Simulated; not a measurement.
One stationary structure of Pb. All values below come from PBE (plane waves to 420 eV, PAW, scalar-relativistic).

```
CELL_PARAMETERS angstrom
      3.54687     0.00000     0.00000
     -1.77344     3.07168     0.00000
      0.00000     0.00000     5.84686
ATOMIC_POSITIONS crystal
  Pb 0.33333 0.66667 0.25000
  Pb 0.66667 0.33333 0.75000
```

### Question
Find the space group and the Wyckoff positions (tolerance 0.01 Å).

### Answer
Space group P6₃/mmc (No. 194); a = 3.547 Å, b = 3.547 Å, c = 5.847 Å, α = 90.00°, β = 90.00°, γ = 120.00°

```tsv
atom	site	symmetry	x	y	z
Pb	2c	-6m2	0.3333	0.6667	0.2500
```

This is the hcp (Mg type).

### Question
Give the shortest distances between elements (the closest pairs, up to four, under 3.6 Å).

### Answer
Pb–Pb 3.55 Å.

Volume per atom: 31.85 Å³

No spin polarisation in the result.

The run could not lose the symmetry of its start.

All atoms sit on sites fixed by symmetry, so only the cell could relax.

The relaxed structure has the type that Pb is known to take under pressure; here it was relaxed at zero pressure, from a generated start.
